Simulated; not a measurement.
ZrSe2, in the lowest of the structures calculated here: P-3m1 (No. 164), hP3, CdI2 type; a = b = 3.728 Å, c = 6.135 Å, α = β = 90.00°, γ = 120.00°; Zr 1b (0.000, 0.000, 0.500); Se 2d (0.667, 0.333, 0.241). These are PBEsol (plane waves to 420 eV, PAW, scalar-relativistic) values and carry that method's errors. Element references, the lowest calculated here: Zr (P6/mmm, not the ambient form), Se (P3₁21).

Total energies (eV/atom, σ → 0; comparable only within this code, potentials and settings):

```
phase          E (eV/atom)
-------------  -----------
ZrSe2 (P-3m1)    -4993.695
Zr (P6/mmm)      -4128.645
Se (P3₁21)       -5424.207
```

### Question
What is the formation energy of this P-3m1 form of ZrSe2 from the elements?

### Answer
E_f = -4993.695 − [1 × (-4128.645) + 2 × (-5424.207)] / 3 = -1.34 eV/atom (-4.0 eV per formula unit).

Static energies, no anion corrections, no zero-point energy. Values are rounded to 0.01 eV/atom. The compounds carry no spin polarisation.
